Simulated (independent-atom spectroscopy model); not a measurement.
**X-ray reflectivity of Ga₂O₃ / GaN**

Simulated: specular X-ray reflectivity by Parratt recursion with Névot-Croce roughness and Henke factors; no beam divergence or background; θ is the grazing angle of incidence, not 2θ. Photon energy 8047.8 eV; layers from the top.

| layer | density (g/cm³) | thickness (nm) | roughness of its top (nm) |
| --- | --- | --- | --- |
| Ga₂O₃ | 5.81 | 50 | 0.62 |
| GaN | 6.15 | substrate | 0.44 |

```
θ (°)  log₁₀ R
 0.07     0.00
 0.09    -0.01
 0.11    -0.01
 0.13    -0.01
 0.15    -0.01
 0.17    -0.01
 0.19    -0.01
 0.21    -0.01
 0.23    -0.02
 0.25    -0.02
 0.27    -0.03
 0.29    -0.03
 0.31    -0.05
 0.33    -0.16
 0.35    -0.63
 0.37    -0.83
 0.39    -1.08
 0.41    -1.22
 0.43    -1.32
 0.45    -1.53
 0.47    -1.59
 0.49    -1.67
 0.51    -1.84
 0.53    -1.91
 0.55    -1.95
 0.57    -2.07
 0.59    -2.19
 0.61    -2.22
 0.63    -2.27
 0.65    -2.40
 0.67    -2.48
 0.69    -2.49
 0.71    -2.55
 0.73    -2.67
 0.75    -2.74
 0.77    -2.74
 0.79    -2.80
 0.81    -2.92
 0.83    -2.98
 0.85    -2.97
 0.87    -3.03
 0.89    -3.14
 0.91    -3.20
 0.93    -3.20
 0.95    -3.23
 0.97    -3.34
 0.99    -3.41
 1.01    -3.41
 1.03    -3.43
 1.05    -3.53
 1.07    -3.62
 1.09    -3.62
 1.11    -3.62
 1.13    -3.71
 1.15    -3.81
 1.17    -3.82
 1.19    -3.81
 1.21    -3.88
 1.23    -3.99
 1.25    -4.02
```

The reflectivity stays below one half from 0.35° on. Away from its ends the grid shows no minima deeper than 0.02 in log₁₀ R, and log₁₀ R is -4.0 at 1.25°.
